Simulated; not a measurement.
# From formation energies to a reaction energy: BiSbP2

Computed with DFT PBE, scalar-relativistic, plane waves, PAW. Settings: cutoff 420 eV, Γ-centred meshes spaced at most about 0.3 Å⁻¹, and about 0.25 Å⁻¹ or finer for metals (2π included), Gaussian smearing. No spin polarisation.

The zero of energy is the elements' standard structures at the same level; no fitted shifts are applied. The references include black phosphorus.

All energies are static (0 K, no zero-point motion). These runs have no spin–orbit coupling, which can matter for Bi and Sb. The reference form of P is held partly by dispersion forces, which this level lacks.

A trial structure of BiSbP2 (reached from: RbAgO2 type (Pmmm); relaxed: space group Pmmm (No. 47), a = 3.513 Å, b = 3.736 Å, c = 7.247 Å) has a formation energy of 0.396 eV/atom. At its composition the lowest mixture among the elements and 3 reference phases computed alike (others may be missing) consists of these:

```json
{"phase": "P (solid)", "source": "element", "ΔE_f (eV/atom)": "-0.001"}
{"phase": "BiSb (R3m)", "source": "Materials Project", "ΔE_f (eV/atom)": "-0.008"}
```

The lowest database cell of P (-0.001) lies slightly below the reference, hence the non-zero entry.

Task: Write the balanced decomposition and find its energy per atom, per formula unit and per mole of formula units.

Result: Balancing Bi, Sb and P gives BiSbP2 → 2 P + BiSb. The left side holds 4 atoms, and the products take 2/4 (P) and 2/4 (BiSb) of them. The mixture therefore lies at 2/4 × (-0.001) + 2/4 × (-0.008) = -0.005 eV/atom. The reaction energy is -0.005 − (0.396) = -0.401 eV/atom. Times 4 atoms that is -1.604 eV per BiSbP2, and times 96.485 it is -155 kJ per mole of BiSbP2. Decomposition is downhill, so the trial structure is unstable against this mixture.
